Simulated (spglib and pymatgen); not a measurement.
# ScPd structure problem

ScPd has the cubic space group Pm-3m (No. 221), the CsCl type structure, Pearson symbol cP2. Lattice parameters: a = 3.2995 Å, b = 3.2995 Å, c = 3.2995 Å, α = 90.00°, β = 90.00°, γ = 90.00°. Sc on 1b is surrounded by 8 Pd at 2.857 Å and 6 Sc at 3.299 Å. Pd on 1a has 8 Sc at 2.857 Å and 6 Pd at 3.299 Å. (Neighbours: up to the widest gap in distance over summed covalent radii, below 1.35, at either atom.)

Q: Compute the powder pattern for Cu Kα radiation (λ = 1.54184 Å).

A: Simulated powder pattern, Cu Kα, λ = 1.54184 Å (kinematic, ideal powder, no thermal factors, no anomalous dispersion; the 30 strongest lines at most, above 1 %, up to 2θ = 90°):

```tsv
2θ (°)	d (Å)	I/Imax (%)	hkl
27.02	3.299	23	(100)
38.59	2.333	100	(110)
47.74	1.905	6.4	(111)
55.72	1.650	16	(200)
62.99	1.476	8.3	(210)
69.82	1.347	31	(211)
82.73	1.167	9.6	(220)
89.01	1.100	4.3	(221)+(300)
```

Structure: Materials Project mp-2781, relaxed with DFT. (spglib and pymatgen; tolerance 0.01 Å.)
